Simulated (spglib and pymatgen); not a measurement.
## ZrSeS structure problem

Space group P3m1 (No. 156); a = b = 3.7500 Å, c = 6.2348 Å, α = β = 90.00°, γ = 120.00°

| atom | site | symmetry | x | y | z |
|---|---|---|---|---|---|
| Zr | 1a | 3m. | 0.0000 | 0.0000 | 0.0125 |
| Se | 1c | 3m. | 0.6667 | 0.3333 | 0.7534 |
| S | 1b | 3m. | 0.3333 | 0.6667 | 0.2341 |

Task: Compute the powder pattern for neutron radiation (λ = 1.5401 Å).

Result: Simulated powder pattern, neutron, λ = 1.5401 Å (kinematic, ideal powder, no thermal factors, coherent scattering alone; the 30 strongest lines at most, above 1 %, up to 2θ = 90°):

```
2θ (°)  d (Å)  I/Imax (%)                    hkl
------  -----  ----------  ---------------------
14.19   6.235          41                 (0001)
27.43   3.248         9.9             (1 0 -1 0)
28.60   3.117         2.1                 (0002)
31.01   2.880         100  (0 1 -1 1)+(1 0 -1 1)
40.05   2.249          76  (0 1 -1 2)+(1 0 -1 2)
43.50   2.078         4.9                 (0003)
48.50   1.875          50             (1 1 -2 0)
50.79   1.796          22             (1 1 -2 1)
52.19   1.751          40  (1 0 -1 3)+(0 1 -1 3)
56.62   1.624         2.7             (2 0 -2 0)
57.27   1.607         3.6             (1 1 -2 2)
58.69   1.571          33  (2 0 -2 1)+(0 2 -2 1)
59.21   1.559          11                 (0004)
64.65   1.440          35  (2 0 -2 2)+(0 2 -2 2)
66.46   1.405         6.0  (0 1 -1 4)+(1 0 -1 4)
67.16   1.392          15             (1 1 -2 3)
74.00   1.280          24  (0 2 -2 3)+(2 0 -2 3)
76.27   1.247         2.2                 (0005)
77.71   1.227         3.5             (2 1 -3 0)
79.49   1.204          44  (1 2 -3 1)+(2 1 -3 1)
79.95   1.199          46             (1 1 -2 4)
82.83   1.164          21  (0 1 -1 5)+(1 0 -1 5)
84.79   1.142          50  (1 2 -3 2)+(2 1 -3 2)
86.44   1.124         4.4  (2 0 -2 4)+(0 2 -2 4)
```

Coordinates from mp-1215215 of the Materials Project (computed, not measured). Analysis: spglib and pymatgen, 0.01 Å.
